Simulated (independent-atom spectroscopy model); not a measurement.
Calculated: angle-resolved photoelectron peak ratio of a uniform film on a substrate, with effective attenuation lengths from TPP-2M inelastic mean free paths (nominal band gaps) corrected for elastic scattering by the single-scattering albedo, Dirac-Hartree-Slater cross sections, magic-angle geometry in the dipole approximation. Angles are from the surface normal. Film La (6.13 g/cm³) on SrTiO₃ (5.12 g/cm³), photon energy 1486.7 eV, peaks La 3d5/2 (film) and O 1s (substrate).

Attenuation lengths: 1.17 nm for the film peak in the film, 1.58 nm for the substrate peak in the film and 1.58 nm in the substrate.

**Question.** The model is R = R∞·[1 − exp(−d/(L_f cos θ))]/exp(−d/(L_s cos θ)), with L_f and L_s the lengths of the film and substrate peaks in the film, and R∞ = 3.676 the ratio of the two bulk signals. How thick is the film?

| emission angle (°) | film/substrate ratio |
| --- | --- |
| 0 | 1.63 |
| 10 | 1.66 |
| 20 | 1.75 |
| 30 | 1.92 |
| 40 | 2.21 |
| 45 | 2.42 |
| 50 | 2.71 |
| 55 | 3.10 |

**Answer.** d = 0.47 nm. At normal emission 1 − exp(−d/L_f) = 0.331 and exp(−d/L_s) = 0.743, which gives R ≈ 1.63.
